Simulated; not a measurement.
CdGaO$_{3}$ in space group P4mm (No. 99; Ga on 1b, Cd on 1a, O on 2c, O on 1b) at seven volumes, plane-wave PAW r²SCAN+D4, shape and atoms relaxed at each. One row is withheld.

| V (Å³/atom) | P (GPa) |
|---|---|
| 10.947 | 14.87 |
| 11.308 | 9.11 |
| 11.668 | 4.19 |
| 12.029 | 0.00 |
| 12.390 | -3.54 |
| 12.751 | ? |
| 13.112 | -8.93 |

Q: Fit the shown pressures and predict the withheld one.

A: Third-order Birch–Murnaghan: P = (3/2)B₀(x^(7/2) − x^(5/2))[1 + (3/4)(B′ − 4)(x − 1)] with x = (V₀/V)^(2/3). Least squares on the six rows gives V₀ = 12.030 Å³/atom, B₀ = 126.9 GPa, B′ = 4.62. At V = 12.751, x = 0.9619 and P = -6.46 GPa. The run itself gave -6.53 GPa.

The start of the workflow was typed in or built on a structure type; neither database checked (COD, Materials Project) lists it. It is a hypothetical cell: Cd²⁺, Ga³⁺ and three O²⁻ don't balance, which leaves an odd number of electrons and a hole per formula unit. No starting moments were set, and a magnetic state, which might lie lower, was not tried. The r²SCAN+D4 relaxation kept the symmetry of its start; its stability against distortions is not shown here.

Potentials: the earlier of the program's two PAW sets.
